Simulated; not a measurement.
Starting cell, BaGaSnH (space group P3m1):

```
CELL_PARAMETERS angstrom
      4.54414     0.00000     0.00000
     -2.27207     3.93534     0.00000
      0.00000     0.00000     5.32118
ATOMIC_POSITIONS crystal
  Ba 0.33333 0.66667 0.99641
  Ga 0.00000 0.00000 0.41499
  Sn 0.66667 0.33333 0.53942
  H  0.00000 0.00000 0.09288
```

In this cell atom 1 (Ba, nearest neighbour H at 2.673 Å; its periodic images, 4.5 Å or more away, move with it) is moved by u·(1.000, 0.000, 0.000) + v·(0.000, 1.000, 0.000); the rest is frozen.

These are r2SCAN+rVV10 (plane waves to 500 eV, PAW, scalar-relativistic) values and carry that method's errors. k mesh 7×7×5 (Γ-centred), Fermi-Dirac smearing 0.05 eV. Points where atoms come too close for the PAW data are left out (x in tables, blank in figures). Fu and Fv are the components of the force on the atom. BaGaSnH was relaxed with its symmetry unable to fall.

| Fv (eV/Å) | u = -0.880 | u = -0.440 | u = 0.000 | u = 0.440 | u = 0.880 |
|---|---|---|---|---|---|
| v = -0.880 | ___ | 5.71 | x | 5.71 | ___ |
| v = -0.440 | 1.01 | 1.75 | 1.99 | 1.75 | 1.01 |
| v = 0.000 | ___ | ___ | 0.00 | ___ | ___ |
| v = 0.440 | x | -1.83 | -1.30 | -1.83 | x |
| v = 0.880 | x | -2.89 | -2.51 | -2.89 | x |

**Question.** Some entries are withheld; supply them.

**Answer.** 
- v = -0.880, u = -0.880: 3.92
- v = -0.880, u = 0.880: 3.92
- v = 0.000, u = -0.880: -1.67
- v = 0.000, u = -0.440: -0.33
- v = 0.000, u = 0.440: -0.33
- v = 0.000, u = 0.880: -1.67

(For displaced atoms, the force is minus the slope of the energy, and its curvature is a force constant, which sets phonon frequencies.)
